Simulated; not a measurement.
## Formation energy of Li₂C (begun as CdCl2 type, now Fm-3m)

```
C Li
1.0
     1.80091   -1.03975    2.94931
     0.00000    2.07951    2.94931
    -1.80091   -1.03975    2.94931
C Li
1 2
Direct
  0.00000 0.00000 0.00000
  0.24977 0.24977 0.24977
  0.75023 0.75023 0.75023
```

The cell comes from a relaxation on PAW files under the same functional, begun from a prototype that needn't be the stable phase.

All numbers are PBE results (scalar-relativistic) from the program, with a Γ-centred 13×13×13 k mesh, Fermi–Dirac smearing of 0.05 eV, no spin polarisation. Methods: LAPW: all electrons, basis error target 0.5 meV/atom; PAW: frozen-core files, cutoff 420 eV; crystal datasets: all electrons, by PAW datasets that the program makes for each cell.

The elements are taken as C graphite, Li bcc, each relaxed on PAW files under the same functional and computed by the same method as the compound; zero-point and thermal terms are left out. PBE lacks dispersion, which leaves layered or molecular solids underbound, be they references or the compound itself.

(1) Give the formation energy by each method, with the residual pressure at this cell and the LAPW gap.

(2) Give the LAPW value for one formula unit in kJ/mol.

Results:

(1) 

```tsv
method	ΔE(formation) (eV/atom)	P at this cell (GPa)	gap (eV)
LAPW	0.922	0.01	0.00
PAW	0.921	0.00	–
crystal datasets	0.923	0.00	–
```

(2) 0.922 eV/atom × 3 atoms × 96.485 kJ/(mol·eV) = 266.9 kJ/mol, at zero temperature and without zero-point motion.

Timing: 3 timed runs behind this (inputs of 3 atoms) took 11 to 25 s of wall time each, on one thread of Arm Neoverse V1. Launch command: `dft run input.yaml --threads 1 --pin off --max-ram 3072MiB --backend cpu --events-out ev --progress --plain --runs-dir out`. The hosts were shared with other jobs. The program was a development build.
